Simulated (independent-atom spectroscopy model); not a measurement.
Calculated: specular X-ray reflectivity by Parratt recursion with Névot-Croce roughness and Henke factors; no beam divergence or background; θ is the grazing angle of incidence, not 2θ. Photon energy 8047.8 eV (λ = 1.5406 Å).

Question: A film of B₄C lies on MgO (density 3.58 g/cm³, roughness 0.57 nm). What thickness, density and surface roughness give this curve?

(θ (°), log₁₀ R): (0.100, 0.00), (0.150, 0.00), (0.200, 0.00), (0.250, -0.02), (0.300, -1.32), (0.350, -1.38), (0.400, -1.63), (0.450, -2.09), (0.500, -2.93), (0.550, -3.89), (0.600, -2.97), (0.650, -2.78), (0.700, -2.86), (0.750, -3.14), (0.800, -3.72), (0.850, -4.71), (0.900, -4.01), (0.950, -3.67), (1.000, -3.63), (1.050, -3.79), (1.100, -4.18), (1.150, -4.93), (1.200, -4.96), (1.250, -4.46), (1.300, -4.29), (1.350, -4.35), (1.400, -4.60), (1.450, -5.10), (1.500, -5.67), (1.550, -5.24), (1.600, -4.95), (1.650, -4.90), (1.700, -5.03), (1.750, -5.36), (1.800, -5.91), (1.850, -5.98), (1.900, -5.62), (1.950, -5.47), (2.000, -5.50), (2.050, -5.71), (2.100, -6.10), (2.150, -6.49), (2.200, -6.30), (2.250, -6.07), (2.300, -6.02), (2.350, -6.13), (2.400, -6.40), (2.450, -6.78), (2.500, -6.91), (2.550, -6.71)

Answer: The curve was made with thickness 13.4 nm, density 2.25 g/cm³ and roughness 0.45 nm. In a fit the fringe spacing fixes the thickness, the fringe contrast the density (the film is lighter than the substrate, whose critical angle can dominate), and the decay at high angle the roughness. Three successive clear minima on this grid, from 1.85° to 2.5°, give λ/(2Δsin θ) ≈ 14 nm without a refraction correction.
